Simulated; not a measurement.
Data:

Relaxed MgSe (rock salt):

```xyz
2
Lattice="0.0000 2.7361 2.7361 2.7361 0.0000 2.7361 2.7361 2.7361 0.0000" Properties=species:S:1:pos:R:3 pbc="T T T"
Se     0.0000     0.0000     0.0000
Mg     2.7361     2.7361     2.7361
```

Scan: atom 2 (Mg, nearest neighbour Se at 2.736 Å; its periodic images, 3.9 Å or more away, move with it) is displaced along Cartesian x, direction (1.000, 0.000, 0.000) in Cartesian axes, by s. The other atoms stay.

Method: r2SCAN (plane waves to 500 eV, PAW, scalar-relativistic). k mesh 8×8×8 (Γ-centred), Fermi-Dirac smearing 0.05 eV. Energies are smeared free energies. MgSe was relaxed with its symmetry unable to fall. ΔE is measured from the undisplaced structure.

The scan covers s from -0.550 to 0.550 Å in 11 points.

### Question
Is this a single well or a double well?

### Answer
A single well with its minimum at or next to zero displacement.

### Question
Is the energy the same for equal positive and negative displacements?

### Answer
Even: the same for both signs. With its periodic images moving along, the atom's site symmetry in this cell is m-3m.

### Question
What force acts on the atom along the line at s = -0.550 Å?

### Answer
3.84 eV/Å.

### Question
What is the energy change at s = 0.550 Å?

### Answer
688 meV/cell.

### Question
What is the force constant k = d²E/ds² of this move at s = 0?

### Answer
2.27 eV/Å².

(A displaced cell: forces are minus the slopes of the energy, force constants its curvatures, and phonons follow from these.)
